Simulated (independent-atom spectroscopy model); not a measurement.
Calculated: refractive index n = 1 − δ + i β from Henke atomic scattering factors, independent atoms; the tables cover 30 eV to 30 keV.

The intended calculation: LuCrO₄, density 6.313 g/cm³, photon energy 929.7 eV.

**Question.** This was typed. What does the program do?

```yaml
formula: Lu4CrO
density: 6.313   # g/cm3
photon_energy: 929.7   # eV
```

**Answer.** It runs and returns δ = 7.878e-04, β = 2.876e-04. The atom counts were typed in reverse order, Lu₄CrO for LuCrO₄. The sound input gives δ = 1.009e-03 and β = 3.472e-04.
